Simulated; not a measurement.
# SiRu, first-principles data

SiRu:
```yaml
crystal:
  lattice:
    - [2.91295, 0.00000, 0.00000]
    - [0.00000, 2.91295, 0.00000]
    - [0.00000, 0.00000, 2.91295]
  atoms:
    - { symbol: Ru, position: [0.00000, 0.00000, 0.00000] }
    - { symbol: Si, position: [0.50000, 0.50000, 0.50000] }
```

Space group Pm-3m (No. 221), CsCl type; conventional cell a = 2.9130 Å, b = 2.9130 Å, c = 2.9130 Å, α = 90.00°, β = 90.00°, γ = 90.00°.

Method: r²SCAN in a plane-wave PAW code. Geometry: relaxed at this level of theory. Other levels are named where they apply.

**Cell and energy**

```json
{
 "volume_per_atom": "12.36 Å³",
 "density": "8.68 g/cm³",
 "Formation energy from the elements (no fitted shifts)": "-0.65 eV/atom"
}
```

**Electronic structure**

```json
{
 "electronic_character": "metallic (no gap)",
 "Density of states at the Fermi level": "0.10 states/eV per atom (mean over ±0.08 eV)"
}
```

**Mechanics**

```json
{
  "Bulk modulus (Birch–Murnaghan fit)": "280 GPa",
  "Pressure derivative B′": "4.7",
  "Elastic constants (relaxed ions, GPa)": "C11 = 548, C12 = 146, C44 = 84.3",
  "mechanical_stability": "stable (all eigenvalues of C positive)",
  "hill_bulk_and_shear_moduli": "280 and 120 GPa",
  "Young's modulus": "316 GPa",
  "Poisson's ratio": "0.31",
  "debye_temperature_from_the_elastic_constants": "537 K"
}
```

The cell is a constructed one: a structure type filled with these elements; the Crystallography Open Database copy checked does not list it. Whether it is the stable phase at ambient conditions was not checked. The cell was relaxed with r²SCAN under the symmetry of its start; whether a distortion lowers the energy is not shown. No spin polarisation was allowed. As this level gives no gap, shear constants depend on the k-mesh and smearing (Fermi–Dirac, 0.1 eV here). The references are the lowest solids computed at this level, not always the standard phases. Spin–orbit coupling is left out wherever it is not named.

Potentials: the later of the program's two PAW sets.
